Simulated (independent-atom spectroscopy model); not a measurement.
# X-ray reflectivity of Si / Si₃N₄ / Pd / GaAs

Calculated: specular X-ray reflectivity by Parratt recursion with Névot-Croce roughness and Henke factors; no beam divergence or background; θ is the grazing angle of incidence, not 2θ. Photon energy 8047.8 eV; layers from the top.

```csv
layer,density (g/cm³),thickness (nm),roughness of its top (nm)
Si,2.1,2.99,0.27
Si₃N₄,3.08,9.94,0.71
Pd,11.39,8.22,0.13
GaAs,5.32,substrate,0.38
```

(θ (°), log₁₀ R): (0.100, -0.01), (0.150, -0.01), (0.200, -0.02), (0.250, -0.03), (0.300, -0.07), (0.350, -0.22), (0.400, -0.30), (0.450, -0.37), (0.500, -0.59), (0.550, -0.99), (0.600, -1.47), (0.650, -1.97), (0.700, -2.63), (0.750, -2.38), (0.800, -2.14), (0.850, -2.17), (0.900, -2.25), (0.950, -2.26), (1.000, -2.34), (1.050, -2.62), (1.100, -3.21), (1.150, -4.09), (1.200, -4.06), (1.250, -3.73), (1.300, -3.23), (1.350, -2.94), (1.400, -2.89), (1.450, -3.06), (1.500, -3.42), (1.550, -3.79), (1.600, -3.94), (1.650, -4.11), (1.700, -4.10), (1.750, -3.82), (1.800, -3.70), (1.850, -3.76), (1.900, -3.86), (1.950, -3.83), (2.000, -3.78), (2.050, -3.88), (2.100, -4.17), (2.150, -4.62), (2.200, -5.00), (2.250, -4.96), (2.300, -4.59), (2.350, -4.27), (2.400, -4.12), (2.450, -4.16), (2.500, -4.34), (2.550, -4.60), (2.600, -4.74), (2.650, -4.78), (2.700, -4.82), (2.750, -4.81), (2.800, -4.77), (2.850, -4.80), (2.900, -4.86), (2.950, -4.83), (3.000, -4.73), (3.050, -4.69)

The reflectivity stays below one half from 0.45° on. Away from its ends the grid shows 7 minima deeper than 0.02 in log₁₀ R, and log₁₀ R is -4.7 at 3.05°.
